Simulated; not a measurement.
Mo₂N₃:
```xyz
5
Lattice="2.8818 0.0000 0.0000 -1.4409 2.4957 0.0000 0.0000 0.0000 37.0000" Properties=species:S:1:pos:R:3 pbc="T T F"
N      0.0000     1.6638    15.9479
Mo     0.0000     0.0000    17.0540
N      0.0000     1.6638    18.5000
Mo     0.0000     0.0000    19.9460
N      0.0000     1.6638    21.0521
```
The layer is periodic in x and y and isolated along z.

Relaxed with r²SCAN+D4. Special points in fractions of this cell's reciprocal vectors: Γ (0.000, 0.000, 0.000); M (0.500, 0.000, 0.000); K (0.333, 0.333, 0.000).

Task: List the band energies nearest the Fermi level at these points for the unnamed program at the r²SCAN+D4 with spin–orbit coupling level (PAW).

Result: In eV from the Fermi level; about four levels below and three above (degenerate sets whole), none deeper than 8.9 eV; points with the same levels are listed once.

```
k                    below                above
-  -----------------------  -------------------
Γ  -3.54 -3.54 -2.20 -2.20  0.18 0.18 0.19 0.19
M  -2.35 -2.35 -0.14 -0.14  0.53 0.53 2.31 2.31
K  -1.81 -1.75 -0.91 -0.77       0.84 0.84 1.71
```

Space group P-6m2 (prismatic M2X3-type). The layer was typed in or built on a layer type; whether it exists free-standing was not checked. Symmetry was held in the r²SCAN+D4 relaxation; whether a distortion lowers the energy is not shown. The workflow began spin-polarised and lost its moments.

Potentials: the later of the program's two PAW sets.
